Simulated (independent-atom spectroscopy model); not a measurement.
X-ray reflectivity of Fe / In₂O₃ / CeO₂ / GaAs

Simulated: specular X-ray reflectivity by Parratt recursion with Névot-Croce roughness and Henke factors; no beam divergence or background; θ is the grazing angle of incidence, not 2θ. Photon energy 8047.8 eV; layers from the top.

```
layer  density (g/cm³)  thickness (nm)  roughness of its top (nm)
   Fe              7.8            4.45                        0.5
In₂O₃             6.68            3.93                       0.45
 CeO₂             6.85            3.93                        0.6
 GaAs             5.32       substrate                        0.3
```

| θ (°) | log₁₀ R |
| --- | --- |
| 0.1 | -0.03 |
| 0.15 | -0.05 |
| 0.2 | -0.07 |
| 0.25 | -0.10 |
| 0.3 | -0.16 |
| 0.35 | -0.37 |
| 0.4 | -0.65 |
| 0.45 | -1.05 |
| 0.5 | -1.47 |
| 0.55 | -1.65 |
| 0.6 | -1.68 |
| 0.65 | -1.77 |
| 0.7 | -1.94 |
| 0.75 | -2.20 |
| 0.8 | -2.51 |
| 0.85 | -2.73 |
| 0.9 | -2.81 |
| 0.95 | -2.85 |
| 1 | -2.97 |
| 1.05 | -3.20 |
| 1.1 | -3.52 |
| 1.15 | -3.74 |
| 1.2 | -3.63 |
| 1.25 | -3.49 |
| 1.3 | -3.46 |
| 1.35 | -3.54 |
| 1.4 | -3.72 |
| 1.45 | -3.98 |
| 1.5 | -4.15 |
| 1.55 | -4.11 |
| 1.6 | -4.01 |
| 1.65 | -3.99 |
| 1.7 | -4.08 |
| 1.75 | -4.27 |
| 1.8 | -4.60 |
| 1.85 | -4.97 |
| 1.9 | -5.06 |
| 1.95 | -4.90 |
| 2 | -4.83 |
| 2.05 | -4.91 |
| 2.1 | -5.16 |
| 2.15 | -5.59 |
| 2.2 | -5.86 |
| 2.25 | -5.50 |
| 2.3 | -5.25 |
| 2.35 | -5.17 |
| 2.4 | -5.23 |
| 2.45 | -5.44 |
| 2.5 | -5.81 |
| 2.55 | -6.25 |

The reflectivity stays below one half from 0.35° on. Away from its ends the grid shows 4 minima deeper than 0.02 in log₁₀ R, and log₁₀ R is -6.2 at 2.55°.
